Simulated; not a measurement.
A relaxation computed with an electronic-structure code, from input to last step.

```yaml
crystal:
  lattice:
    - [3.4897956558, 0.0, 0.0]
    - [0.0, 3.4897956558, 0.0]
    - [0.0, 0.0, 3.4897956558]
  atoms:
    - { symbol: Hf, position: [0.5, 0.5, 0.5] }
    - { symbol: Hg, position: [0.0, 0.0, 0.0] }
basis:
  ecutwfc: 420
kpoints:
  mp_grid: { grid: [12, 12, 12] }
hamiltonian:
  xc: pbe
scf:
  occupations: { method: gaussian, width: 0.1 }
output:
  forces: true
  stress: true
  eigenvalues: true
relax:
  adjacent_minimum: "off"
  f_tol: 0.01
  max_steps: 60
  cell: { stress_tol: 0.1 }
```

```bash
dft run input.yaml --threads 1 --pin off --max-ram 1331MiB --backend cpu --events-out ev --progress --plain --runs-dir out
```

Level of theory: DFT PBE, scalar-relativistic, plane waves, PAW.

Of 4 frames 3 are shown, positions in Å and forces in eV/Å; the SCF threshold varies from step to step. Steps run on the plane waves of an earlier cell, with a Pulay correction in the pressure. The basis is chosen afresh for the last frame, the zero of the energies, and at times for earlier ones too; energy and pressure step there, also at an unchanged geometry. The mark taken_back stands on steps that the optimiser undid.

```xyz
2
Lattice="3.4898 0.0000 0.0000 0.0000 3.4898 0.0000 0.0000 0.0000 3.4898" Properties=species:S:1:pos:R:3:forces:R:3 pbc="T T T" step=1 free_energy_over_end_meV_per_atom=0.02 pressure_GPa=-0.17
Hf    1.7449    1.7449    1.7449    0.0000    0.0000    0.0000
Hg    0.0000    0.0000    0.0000    0.0000    0.0000    0.0000
2
Lattice="3.4854 0.0000 0.0000 0.0000 3.4854 0.0000 0.0000 0.0000 3.4854" Properties=species:S:1:pos:R:3:forces:R:3 pbc="T T T" step=2 free_energy_over_end_meV_per_atom=0.02 pressure_GPa=0.26 taken_back
Hf    1.7427    1.7427    1.7427    0.0000    0.0000    0.0000
Hg    0.0000    0.0000    0.0000    0.0000    0.0000    0.0000
2
Lattice="3.4881 0.0000 0.0000 0.0000 3.4881 0.0000 0.0000 0.0000 3.4881" Properties=species:S:1:pos:R:3:forces:R:3 pbc="T T T" step=4 free_energy_over_end_meV_per_atom=0.00 pressure_GPa=0.00
Hf    1.7440    1.7440    1.7440    0.0000    0.0000    0.0000
Hg    0.0000    0.0000    0.0000    0.0000    0.0000    0.0000
```

It took 33 s on 1 thread of Arm Neoverse N1, with other jobs on the host, peak memory 0.4 GiB.

Spin–orbit coupling is left out, which can shift energies with elements as heavy as these.